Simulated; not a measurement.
Input:

ZnSiP2 (chalcopyrite)

```xyz
8
Lattice="-2.6766 2.6766 5.2224 2.6766 -2.6766 5.2224 2.6766 2.6766 -5.2224" Properties=species:S:1:pos:R:3 pbc="T T T"
Zn     0.0000     2.6766     2.6112
Zn     0.0000     0.0000     0.0000
Si     2.6766     0.0000     2.6112
Si     0.0000     0.0000     5.2224
P      1.3383     1.4161    -1.3056
P      1.3383     1.2605     3.9168
P      3.9371     1.3383     1.3056
P     -1.2605     1.3383     6.5280
```

The volume is varied about the relaxed value V₀ at fixed cell shape. The atoms relax within the cell's symmetry.

Method: PBEsol (plane waves to 420 eV, PAW, scalar-relativistic). k mesh 9×9×9 (Γ-centred), Fermi-Dirac smearing 0.05 eV. The energy includes the smearing's −TS. Compression counts positive. With the shape held, the modulus is that of even scaling; a crystal free to change shape is softer. Relaxed ZnSiP2 has the space group of a phase filed in the COD or a table of measured cells, and wasn't matched to it further. ZnSiP2 was relaxed with its symmetry unable to fall. ΔE is measured from the relaxed starting cell.

The scan covers V/V₀ from 0.840 to 1.160 in 13 points.

What is the fitted pressure derivative B₀′?

4.4.

What bulk modulus at fixed cell shape B₀ follows from a third-order Birch-Murnaghan fit?

92.4 GPa.

(Under strain, the slope of the energy per volume gives the stress and its curvature an elastic modulus.)
